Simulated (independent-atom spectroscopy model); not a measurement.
## X-ray reflectivity of LiF / Rh / In / MgO

Simulated: specular X-ray reflectivity by Parratt recursion with Névot-Croce roughness and Henke factors; no beam divergence or background; θ is the grazing angle of incidence, not 2θ. Photon energy 17479.3 eV; layers from the top.

```
layer  density (g/cm³)  thickness (nm)  roughness of its top (nm)
  LiF             2.36            5.77                        0.9
   Rh            10.92               8                       0.51
   In             7.16            12.3                        0.2
  MgO             3.58       substrate                       0.26
```

```tsv
θ (°)	log₁₀ R
0.07	0.00
0.09	0.00
0.11	-0.01
0.13	-0.01
0.15	-0.02
0.17	-0.06
0.19	-0.29
0.21	-0.52
0.23	-0.64
0.25	-0.94
0.27	-1.49
0.29	-1.87
0.31	-1.94
0.33	-2.42
0.35	-2.80
0.37	-2.16
0.39	-2.01
0.41	-2.17
0.43	-2.52
0.45	-2.71
0.47	-2.69
0.49	-2.81
0.51	-3.21
0.53	-4.26
0.55	-4.14
0.57	-3.55
0.59	-3.53
0.61	-3.77
0.63	-3.67
0.65	-3.33
0.67	-3.21
0.69	-3.32
0.71	-3.69
0.73	-4.38
0.75	-4.60
0.77	-4.45
0.79	-4.87
0.81	-5.71
0.83	-4.42
0.85	-4.05
```

The reflectivity stays below one half from 0.21° on. Away from its ends the grid shows 5 minima deeper than 0.02 in log₁₀ R, and log₁₀ R is -4.1 at 0.85°. Above the critical angle this step would barely resolve the fastest fringes.
